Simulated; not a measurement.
CdTe (wurtzite, P6_3mc), the unnamed program at the PBEsol level (PAW). The conduction-band minimum lies at Γ, with 1 equivalent valley. Second derivatives d²E/dk² of the lowest band at one valley (eV·Å²), along Cartesian directions:

| direction | d²E/dk² |
|---|---|
| [100] | 126.3 |
| [010] | 126.3 |
| [001] | 136.2 |
| [110] | 126.3 |
| [101] | 131.3 |
| [011] | 131.3 |

Task: Find the principal effective masses, the density-of-states mass and the conductivity mass.

Result: Off-diagonal terms follow from H_xy = H[110] − (H_xx + H_yy)/2, and m*/mₑ = 7.620 eV·Å² over each eigenvalue: 0.056, 0.060, 0.060. One valley's DOS mass (m₁m₂m₃)^(1/3) = 0.059, conductivity mass 3/(Σ 1/mᵢ) = 0.059 mₑ.

Task: What effective density of states Nc follows at 300 K for parabolic valleys?

Result: Nc = 2.509e19 × 1 × (0.059)^(3/2) ≈ 3.6e17 cm⁻³.

The first step of the workflow began from a Materials Project structure, measured or hypothetical; the Crystallography Open Database copy checked does not list it. It is not the phase usual at ambient conditions (space group No. 216). Symmetry was held in the PBEsol relaxation; whether a distortion lowers the energy is not shown. Scalar-relativistic: spin–orbit coupling is off unless named, which matters more the heavier the elements.

Potentials: the earlier of the program's two PAW sets. The files were generated under PBE; for other functionals the program regenerates the frozen cores, and for LDA and PBEsol the local potential too.

Edges and masses are those of Kohn–Sham bands, whose gap is no quasiparticle gap.
